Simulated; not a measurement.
A starting guess for NbAs:

```xyz
4
Lattice="-1.7250 1.7250 5.8400 1.7250 -1.7250 5.8400 1.7250 1.7250 -5.8400" Properties=species:S:1:pos:R:3 pbc="T T T"
Nb     0.0000     0.0000     5.8400
Nb     1.7250     0.0000     2.9200
As     0.0000     0.0000    10.6989
As     0.0000     1.7250     1.9389
```

### Question
What pressure and largest force component does plane-wave PAW r²SCAN find here?

### Answer
2.1 GPa and 0.28 eV/Å.

### Question
Cell and atoms are relaxed under the start's symmetry. What changes?

### Answer
The volume grows by 1.2 % and the energy changes by -3 meV/atom; space group I4_1md. Structure at the end of this first relaxation, on a 10×10×10 k-mesh:
```xyz
4
Lattice="-1.7279 1.7279 5.8925 1.7279 -1.7279 5.8925 1.7279 1.7279 -5.8925" Properties=species:S:1:pos:R:3 pbc="T T T"
Nb     0.0000     0.0000     5.8829
Nb     1.7279     0.0000     2.9367
As     0.0000     0.0000    10.8045
As     0.0000     1.7279     1.9658
```

The cell was relaxed with r²SCAN under the symmetry of its start. No spin polarisation was allowed.

Potentials: the later of the program's two PAW sets.
